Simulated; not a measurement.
# KCo₂As₂: relax at fixed volume, PBE, starting moments under 0.1 μB (computed with an electronic-structure code, plane waves, PAW)

```cif
data_structure
_symmetry_space_group_name_H-M 'I4/mmm'
_symmetry_Int_Tables_number 139
_cell_length_a 3.7399
_cell_length_b 3.7399
_cell_length_c 13.6398
_cell_angle_alpha 90.000
_cell_angle_beta 90.000
_cell_angle_gamma 90.000
_cell_volume 190.78
loop_
_atom_site_label
_atom_site_type_symbol
_atom_site_symmetry_multiplicity
_atom_site_Wyckoff_symbol
_atom_site_fract_x
_atom_site_fract_y
_atom_site_fract_z
_atom_site_occupancy
As1 As 4 e 0.00000 0.00000 0.34655 1
Co1 Co 4 d 0.00000 0.50000 0.25000 1
K1 K 2 a 0.00000 0.00000 0.00000 1
```

Run with:

```bash
dft run input.yaml --threads 4 --pin off --max-ram 8192MiB --backend cpu --events-out ev --progress --plain --runs-dir out
```

The input:

```yaml
crystal:
  lattice:
    - [-1.869969251, 1.869969251, 6.81990743]
    - [1.869969251, -1.869969251, 6.81990743]
    - [1.869969251, 1.869969251, -6.81990743]
  atoms:
    - { symbol: As, position: [0.34654986, 0.34654986, 0.0] }
    - { symbol: As, position: [0.65345014, 0.65345014, 0.0] }
    - { symbol: Co, position: [0.75, 0.25, 0.5], spin: 0.05 }
    - { symbol: Co, position: [0.25, 0.75, 0.5], spin: 0.05 }
    - { symbol: K, position: [0.0, 0.0, 0.0] }
basis:
  ecutwfc: 420
  ecutrho_ratio: 4
kpoints:
  mp_grid: { grid: [8, 8, 8] }
hamiltonian:
  xc: pbe
scf:
  occupations: { method: gaussian, width: 0.05 }
  lower_state_search: "off"
output:
  forces: true
  stress: true
  eigenvalues: true
  populations: true
magnetization:
  spin_polarized: true
relax:
  f_tol: 0.015
  max_steps: 40
  cell: { stress_tol: 0.15, fix: [volume] }
checkpoint:
  read: start.run
  write: ck
  compress: false
  write_wavefunctions: false
  write_every: 100000
```

start.run holds the converged state of an earlier run of the same cell (PBE, ferromagnetic start, 8×8×8 mesh).

Output (shortened):

```
Engine: dft, x86_64-unknown-linux-gnu
Crystal: 5 atoms, lattice volume = 95.391 Å³
Basis set: ecut = 420 eV, 1875 PW (Γ), FFT grids on a1+a3, a2+a3, a3, exchange–correlation on 50×50×100 points (8 copies of the dense FFT grid, shifted against one another)
Symmetry: 16 space group operations
Space group: I4/mmm (ITA 139), of the structure as read, at distance tolerance 4.6e-5 Å
Magnetic group: BNS 139.531 (UNI 1191), of the structure as read, at distance tolerance 4.6e-5 Å
k-points: 59 of 512
Stability of the state it starts from, as read at its close in the collinear treatment: not read negative (Ritz values of 1 − χ₀K, real part plus size of imaginary part, from 0.82 to 0.85, by its mixing steps under the symmetry group of the SCF that read it); its run was given moments
[…]
  atom   1  As     0.00000000     0.00000000    -0.00201625
  atom   2  As    -0.00000000     0.00000000     0.00201625
  atom   3  Co     0.00000000     0.00000000     0.00000000
  atom   4  Co    -0.00000000     0.00000000    -0.00000000
  atom   5  K     -0.00000000     0.00000000     0.00000000
--- Stress (GPa, compression-positive) ---
        1.523865       0.000000      -0.000000
        0.000000       1.523865       0.000000
       -0.000000       0.000000       1.384894
  P = ⅓ Tr σ = 1.4775 GPa (14.775 kbar)
--- Relaxed structure (3 steps of the walk, 3 accepted, 1 SCFs on fresh bases) ---
  F+E_penalty+E_count = -21504.34213075 eV   max|allowed force component| = 2.016e-3 eV/Å   (the final SCF, on the basis selected at the relaxed cell)
  cell:  # Å, volume = 95.3910 Å³
    - [-1.878554301900723, 1.878554301900723, 6.757715491844085]
    - [1.878554301900723, -1.878554301900723, 6.757715491844085]
    - [1.878554301900723, 1.878554301900723, -6.757715491844085]
  atoms:
    - { symbol: As, position: [0.3487743898187385, 0.3487743898187385, 1.382902260216059e-35] }
    - { symbol: As, position: [0.6512256101812616, 0.6512256101812616, 2.170232056271545e-35] }
    - { symbol: Co, position: [0.75, 0.25000000000000006, 0.5] }
    - { symbol: Co, position: [0.25000000000000006, 0.75, 0.5] }
    - { symbol: K, position: [2.543617334666385e-20, 2.5436173346663864e-20, 1.528796401155263e-35] }
--- Löwdin populations: 5 sites ---
  site symbol       q [e]    m [muB]
     0     As     15.5200    -0.0000
     1     As     15.5200    -0.0000
     2     Co     16.5755     0.0000
     3     Co     16.5755     0.0000
     4      K      8.2685    -0.0000
  spilling = 0.007404 (of n_electrons = 73.000000)
```

In short: gap on the mesh zero (metallic on this mesh); pressure 1.5 GPa; final cell a = 7.261 Å, b = 7.261 Å, c = 7.261 Å, α = 150.01°, β = 150.01°, γ = 42.92°.

Time: 14 s on 4 threads of Intel(R) Xeon(R) 6975P-C (Granite Rapids), on a shared host, peak memory 0.76 GiB, from a saved state.

Caveats: starting moments were lost; the run went on from an earlier run's state, and no lower one was sought; the structure was taken from the Materials Project database, whose cells are computed, and wasn't matched to a measured crystal.
